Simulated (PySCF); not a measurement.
## C3H2F2O2 (SMILES C=C1OC(F)(F)O1): properties at several levels of theory

**Molecular properties.** Dipole moment: 1.05 D (PBE/def2-TZVP, PySCF) [1]. Dipole moment: 1.27 D (ωB97X/def2-TZVP, PySCF) [1]. Highest occupied level: -6.33 eV (PBE/def2-TZVP, PySCF) [1]. Highest occupied level: -10.00 eV (ωB97X/def2-TZVP, PySCF) [1]. Mean static polarisability: 43.9 bohr³ (PBE/def2-TZVP, PySCF) [1]. Mean static polarisability: 42.5 bohr³ (ωB97X/def2-TZVP, PySCF) [1]. Orbital gap: 5.74 eV (PBE/def2-TZVP, PySCF) [1]. Orbital gap: 12.65 eV (ωB97X/def2-TZVP, PySCF) [1].

[1] gas phase, geometry TPSSh-D3(BJ)/def2-SVP.

Levels differ between rows, so values are not all on one footing.
